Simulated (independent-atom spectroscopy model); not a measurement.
Simulated ion backscattering from a thin film (Rutherford cross sections with L'Ecuyer screening, mean atomic weights, no energy loss or resonances); ideal resolution, and atoms about as light as the ion give no peak. Conditions: 1.5 MeV ⁴He ions, scattering angle 170°.

Q: Which composition gives this spectrum?

```
energy (keV)  relative intensity
         829                 4.9
        1168               100.0
        1339                99.7
```

In this model the signal per atom, relative to the largest, is 0.0488 for the peak at 829, 0.251 for the peak at 1168, 1.00 for the peak at 1339.

A. CeAlCu₄
B. CeAl₃Cu
C. CeAlCu
D. CeAl₈Cu₄

A: A. Assignments: 829 Al, 1168 Cu, 1339 Ce. Intensity over signal per atom gives Al 4.9/0.0488 ≈ 100, Cu 100.0/0.251 ≈ 400, Ce 99.7/1.00 ≈ 100, in the ratio 1 : 4 : 1.
